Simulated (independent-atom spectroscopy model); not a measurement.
# VO₂: calculated X-ray and electron spectroscopy data

Density 4.57 g/cm³ (nominal value); formula mass 82.9 g/mol; mass fractions V 61.4 %, O 38.6 %.

**X-ray optical constants.** With n = 1 − δ + iβ, δ and β are computed by summing Henke factors over the formula unit; they are rough near edges. The attenuation length counts photoabsorption alone, and no critical angle is given where β exceeds 0.3 δ.

```csv
hν (eV),δ,β,attenuation length (μm),critical angle (°)
91.84,5.850e-02,2.653e-02,0.0405,–
92.2,5.809e-02,2.629e-02,0.0407,–
190,1.589e-02,4.285e-03,0.121,10.2
392.4,3.447e-03,4.692e-04,0.536,4.76
676.8,1.557e-03,9.643e-04,0.151,–
2980,9.965e-05,4.834e-06,6.85,0.809
2984.3,9.936e-05,4.808e-06,6.88,0.808
4640,3.979e-05,9.049e-07,23.5,0.511
```

The total electron density is 1.29 per Å³.

**Electron-excited X-ray lines.** Line intensities are computed for a thin foil, without absorption or detector efficiency. Only a fixed set of main lines is modelled (Kα, Kβ; from Sc Lℓ, Lη, Lα, Lβ1-4,6,15, Lγ1-3; from Gd Mα and Mβ, which are rough), and Siegbahn partners within 80 eV are merged at their weighted mean. Lines under 0.5 % are left out.

Conditions: 200 keV beam, spectrum up to 20 keV.

```tsv
energy (keV)	assignment	relative intensity
0.446	V Lℓ	9.4
0.454	V Lη	3.1
0.511	V Lα1,2	37.6
0.518	V Lβ1	13.1
0.525	O Kα1,2	98.9
0.590	V Lβ3,4	3.3
4.950	V Kα1,2	100.0
5.427	V Kβ1,3	13.2
```

**Electron mean free paths.** Computed with TPP-2M (inelastic) and free-atom Dirac partial waves (elastic, transport); the effective attenuation length for overlayers is L = λ(1 − 0.738 ω) with albedo ω = λ/(λ + λ_tr). The TPP-2M gap parameter is 0.6 eV. Both formulas are extrapolated above 2 keV.

TPP-2M valence count per formula unit: 17; free-electron plasmon energy 27.9 eV.

| energy (eV) | inelastic λ (nm) | elastic (nm) | transport (nm) | albedo | attenuation length (nm) |
| --- | --- | --- | --- | --- | --- |
| 200 | 0.712 | 0.372 | 0.969 | 0.424 | 0.490 |
| 402 | 1.07 | 0.557 | 2.26 | 0.322 | 0.818 |
| 500 | 1.24 | 0.634 | 2.98 | 0.294 | 0.973 |
| 700 | 1.58 | 0.779 | 4.73 | 0.250 | 1.29 |
| 2050 | 3.60 | 1.61 | 23.4 | 0.133 | 3.24 |
| 5000 | 7.46 | 3.14 | 97.9 | 0.071 | 7.07 |
| 8000 | 11.1 | 4.60 | 215 | 0.049 | 10.7 |
| 10000 | 13.4 | 5.51 | 313 | 0.041 | 13.0 |

**Photoelectron survey.** Peak areas are calculated for a homogeneous solid (computed cross sections, dipole angular factors, TPP-2M paths, tabulated binding energies of the elements, no chemical shifts). The TPP-2M gap parameter is 0.6 eV. At this photon energy non-dipole terms are ignored and TPP-2M is extrapolated. Listed are full shells bound by more than 14 eV, with kinetic energy above 150 eV and area above 1 % of the strongest (a doublet is listed only if both partners pass the cuts on binding and kinetic energy, and then whole if its stronger partner passes 1 %); Auger lines and the 2s levels of N, O and F are left out, and shallow levels are bands in real solids.

Conditions: photon energy 9251.7 eV, 45° between source and analyser.

```csv
binding energy (eV),assignment,relative intensity
37.2,V 3p,1.1
66.3,V 3s,2.1
512.1,V 2p3/2,5.3
519.8,V 2p1/2,2.8
532.0,O 1s,6.3
626.7,V 2s,14.2
5465.0,V 1s,100.0
```
